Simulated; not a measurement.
**Substitutions in GaReSi**

Theory: DFT PBEsol, scalar-relativistic, plane waves, PAW. Settings: 420 eV cutoff, 12×12×6 k-mesh, Gaussian smearing of 0.01 eV, no spin polarisation.

Starting point, cell and atoms relaxed:

```cif
data_structure
_symmetry_space_group_name_H-M 'P4/nmm:1'
_symmetry_Int_Tables_number 129
_cell_length_a 3.1797
_cell_length_b 3.1797
_cell_length_c 8.0284
_cell_angle_alpha 90.000
_cell_angle_beta 90.000
_cell_angle_gamma 90.000
_cell_volume 81.17
loop_
_atom_site_label
_atom_site_type_symbol
_atom_site_symmetry_multiplicity
_atom_site_Wyckoff_symbol
_atom_site_fract_x
_atom_site_fract_y
_atom_site_fract_z
_atom_site_occupancy
Ga1 Ga 2 c 0.50000 0.00000 0.91455 1
Si1 Si 2 c 0.00000 0.50000 0.41515 1
Re1 Re 2 c 0.00000 0.50000 0.73035 1
```

Each substitution replaces an element on all its sites; cell and atoms are then relaxed within the symmetry of the start. The crystals needn't be the stable forms of their compositions. Lengths are those of the primitive cell. Mesh and smearing follow each crystal's size and gap, and collinear spin was kept, from parallel moments, in CrGaSi, FeReSi alone; the others ran without spin polarisation.

Spin-orbit coupling is left out, which matters for the bands and energies of heavy elements.

**Question.** Give the relaxed structure after Ga→Ge.

**Answer.**
```cif
data_structure
_symmetry_space_group_name_H-M 'P4/nmm:1'
_symmetry_Int_Tables_number 129
_cell_length_a 3.1763
_cell_length_b 3.1763
_cell_length_c 8.4487
_cell_angle_alpha 90.000
_cell_angle_beta 90.000
_cell_angle_gamma 90.000
_cell_volume 85.24
loop_
_atom_site_label
_atom_site_type_symbol
_atom_site_symmetry_multiplicity
_atom_site_Wyckoff_symbol
_atom_site_fract_x
_atom_site_fract_y
_atom_site_fract_z
_atom_site_occupancy
Ge1 Ge 2 c 0.50000 0.00000 0.90006 1
Si1 Si 2 c 0.00000 0.50000 0.42258 1
Re1 Re 2 c 0.00000 0.50000 0.71817 1
```
Symmetry: P4/nmm, No. 129, tetragonal system. The conventional cell has a = 3.176 Å, b = 3.176 Å, c = 8.449 Å, α = 90.00°, β = 90.00°, γ = 90.00°. Ge (site symmetry 4mm) is surrounded by 4 Re at 2.72 Å and 1 Si at 2.73 Å and 4 Ge at 2.81 Å. Si (site symmetry 4mm) has 5 Re at 2.50 to 2.54 Å and 4 Si at 2.60 Å and 1 Ge at 2.73 Å as nearest neighbours. Around Re (site symmetry 4mm) lie 5 Si at 2.50 to 2.54 Å and 4 Ge at 2.72 Å.

**Question.** Give the relaxed structure after Re→Cr.

**Answer.**
```cif
data_structure
_symmetry_space_group_name_H-M 'P4/nmm:1'
_symmetry_Int_Tables_number 129
_cell_length_a 3.0633
_cell_length_b 3.0633
_cell_length_c 8.1515
_cell_angle_alpha 90.000
_cell_angle_beta 90.000
_cell_angle_gamma 90.000
_cell_volume 76.49
loop_
_atom_site_label
_atom_site_type_symbol
_atom_site_symmetry_multiplicity
_atom_site_Wyckoff_symbol
_atom_site_fract_x
_atom_site_fract_y
_atom_site_fract_z
_atom_site_occupancy
Ga1 Ga 2 c 0.50000 0.00000 0.90247 1
Si1 Si 2 c 0.00000 0.50000 0.41690 1
Cr1 Cr 2 c 0.00000 0.50000 0.72471 1
```
It takes space group P4/nmm (No. 129, tetragonal). The conventional cell has a = 3.063 Å, b = 3.063 Å, c = 8.151 Å, α = 90.00°, β = 90.00°, γ = 90.00°. Around Ga (site symmetry 4mm) lie 1 Si at 2.60 Å and 4 Cr at 2.61 Å and 4 Ga at 2.69 Å. Si (site symmetry 4mm) is surrounded by 5 Cr at 2.45 to 2.51 Å and 4 Si at 2.55 Å and 1 Ga at 2.60 Å. Cr (site symmetry 4mm) has 5 Si at 2.45 to 2.51 Å and 4 Ga at 2.61 Å as nearest neighbours.

Timing: 5 of the runs behind this (PBEsol cell relaxation; inputs of 6 atoms) needed 88 s to 3.5 min of wall time each (median 1.9 min), on one thread of AMD EPYC 7R43 (Zen 3) or Arm Neoverse V1. Launch command: `dft run input.yaml --threads 1 --pin off --max-ram 2560MiB --backend cpu --events-out ev --progress --plain --runs-dir out`. The hosts were shared, so the times are rough. The program was a development build.
